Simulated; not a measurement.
CsCl:
```xyz
2
Lattice="0.0000 3.4490 3.4490 3.4490 0.0000 3.4490 3.4490 3.4490 0.0000" Properties=species:S:1:pos:R:3 pbc="T T T"
Cs     0.0000     0.0000     0.0000
Cl     3.4490     3.4490     3.4490
```

Cartesian axes are those of the cell as given.

**Question.** Give the high-frequency dielectric tensor and the Born effective charge tensors of the independent atoms from DFPT, the unnamed program at the PBEsol level (PAW).

**Answer.** 
ε∞:
```
2.50  0.00  0.00
0.00  2.50  0.00
0.00  0.00  2.50
```
Z* of atom 1 (Cs), rows: field, columns: displacement, in e:
```
1.26  0.00  0.00
0.00  1.26  0.00
0.00  0.00  1.26
```
Z* of atom 2 (Cl), rows: field, columns: displacement, in e:
```
-1.26   0.00   0.00
 0.00  -1.26   0.00
 0.00   0.00  -1.26
```

Space group Fm-3m (rock salt). The workflow started from a Materials Project entry (that database holds measured and hypothetical structures alike); the Crystallography Open Database files this formula in space group No. 225, but the cells were not matched. It is not the phase usual at ambient conditions (space group No. 221). Symmetry was held in the PBEsol relaxation; its stability against distortions is not shown here. Spin–orbit coupling is left out wherever it is not named.

Potentials: the earlier of the program's two PAW sets. The files were generated under PBE; for other functionals the program regenerates the frozen cores, and for LDA and PBEsol the local potential too.
